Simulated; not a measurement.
# AcP in the CsCl-type structure

Method: PBE, scalar-relativistic; no spin polarisation; PAW, 600 eV, Γ-centred 10×10×10 mesh, 0.05 eV Gaussian smearing; PAW files: the program's generated set soft_2.

```
Ac P
1.0
     3.76967    0.00000    0.00000
     0.00000    3.76967    0.00000
     0.00000    0.00000    3.76967
Ac P
1 1
Direct
  0.00000 0.00000 0.00000
  0.50000 0.50000 0.50000
```

This is a trial structure made by placing the elements on a prototype's sites, so it needn't be the stable form.

Cell and atoms are those of this level's equilibrium.

The cell has space group Pm-3m (read at 0.01 Å). In it the stress is -0.03, -0.03, -0.03, 0.00, 0.00, 0.00 GPa and the largest force component 0.000 eV/Å. Each change below starts from this cell, without further relaxation. Stress is in GPa, positive in compression, in the order xx, yy, zz, yz, xz, xy; energies are counted from the cell above and are free energies with the smearing's entropy, which match forces and stress in a metal.

Q: What happens when atom 2 (P) is moved by 0.05 Å along z?

A: The energy changes by 0.4 meV per cell, and the force on it along the shift is -0.0212 eV/Å (−F/u = 0.42 eV/Å²). Stress: 0.07, 0.07, -0.09, 0.00, 0.00, 0.00.
```tsv
atom	Fx (eV/Å)	Fy	Fz
Ac1	0.000	0.000	0.021
P2	0.000	0.000	-0.021
```

Q: What happens when atom 1 (Ac) is moved by 0.20 Å along z?

A: The energy changes by 14.3 meV per cell, and the force on it along the shift is -0.187 eV/Å (−F/u = 0.93 eV/Å²). Stress: 0.99, 0.99, 0.01, 0.00, 0.00, 0.00.
```tsv
atom	Fx (eV/Å)	Fy	Fz
Ac1	0.000	0.000	-0.187
P2	0.000	0.000	0.187
```
In a harmonic crystal the energy would rise by −½F·u = ½ × 0.93 × 0.20² eV = 18.7 meV, close to the run's value; the rest is anharmonic or numerical.

Q: What stress follows from an engineering strain of -2 % in yz, atoms carried along?

A: 0.06, -0.01, -0.01, -0.11, 0.00, 0.00 GPa; the energy changes by -0.4 meV per cell.
The stress changes with the wrong sign for a stable crystal (a clamped-atom constant of about -5.3 GPa), so the cell is unstable against this strain on this mesh; in a metal a finer mesh can change the sign.

Q: What stress follows from an engineering strain of 1 % in yz, atoms carried along?

A: -0.01, -0.02, -0.02, 0.06, 0.00, 0.00 GPa; the energy changes by -0.1 meV per cell.
The stress changes with the wrong sign for a stable crystal (a clamped-atom constant of about -5.7 GPa), so the cell is unstable against this strain on this mesh; in a metal a finer mesh can change the sign.

Q: All atoms and the cell are disturbed at random:
```xyz
2
Lattice="3.7550 0.0574 0.0274 0.0574 3.7412 0.0227 0.0274 0.0227 3.8070" Properties=species:S:1:pos:R:3 pbc="T T T"
Ac   -0.0199   -0.1596   -0.0766
P     1.9397    2.0702    2.0052
```
Give the energy change, the stress and the forces.

A: 63.6 meV per cell; stress 3.54, 2.33, 1.01, 1.22, 0.05, 0.24 GPa.
```tsv
atom	Fx (eV/Å)	Fy	Fz
Ac1	-0.058	0.468	0.228
P2	0.058	-0.468	-0.228
```

Q: All atoms and the cell are disturbed at random:
```
CELL_PARAMETERS angstrom
3.76907 -0.00417 -0.00403
-0.00417 3.84043 -0.02628
-0.00403 -0.02628 3.76542
ATOMIC_POSITIONS crystal
Ac 0.99367 0.01021 0.00518
P 0.50633 0.48979 0.49482
```
Give the energy change, the stress and the forces.

A: 10.4 meV per cell; stress -0.14, -2.70, -0.05, -0.02, -0.05, -0.09 GPa.
| atom | Fx (eV/Å) | Fy | Fz |
| --- | --- | --- | --- |
| Ac1 | 0.006 | -0.057 | -0.012 |
| P2 | -0.006 | 0.057 | 0.012 |

No spin–orbit coupling, a notable omission for heavy elements.

Timing: 7 timed runs behind this (PBE single point; inputs of 2 atoms) took 7.3 to 42 s of wall time each (median 14 s), on 2 threads (processor not recorded). Launch command: `dft run input.yaml --threads 2 --pin off --max-ram 3072MiB --backend cpu --events-out ev --progress --plain --runs-dir out`. The program was a development build.
